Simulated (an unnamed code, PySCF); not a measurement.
# What different calculations give for IPb+ (SMILES [I][Pb+])

```
quantity                                                                  value                                         level  conditions
-------------------------------------------------------------------  ----------  --------------------------------------------  ----------
highest occupied level                                                -12.05 eV                         PBE/def2-TZVPD, PySCF         [1]
highest occupied level                                                -13.02 eV                        PBE0/def2-TZVPD, PySCF         [1]
mean static polarisability                                           65.9 bohr³                         PBE/def2-TZVPD, PySCF         [1]
mean static polarisability                                           64.9 bohr³                        PBE0/def2-TZVPD, PySCF         [1]
orbital gap                                                             2.91 eV                         PBE/def2-TZVPD, PySCF         [1]
orbital gap                                                             4.53 eV                        PBE0/def2-TZVPD, PySCF         [1]
vertical electron affinity (to the doublet; negative means unbound)     6.59 eV  CCSD(T)/CBS(def2-TZVPPD,def2-QZVPPD), unnamed        [2]
vertical ionisation energy (to the doublet)                            15.11 eV  CCSD(T)/CBS(def2-TZVPPD,def2-QZVPPD), unnamed        [2]
```

[1] gas phase, geometry r2SCAN-D4/def2-TZVP. [2] geometry B3LYP-D3(BJ)/def2-TZVP (unnamed code). Frozen core, no spin-orbit coupling.

Levels differ between rows, so values are not all on one footing.
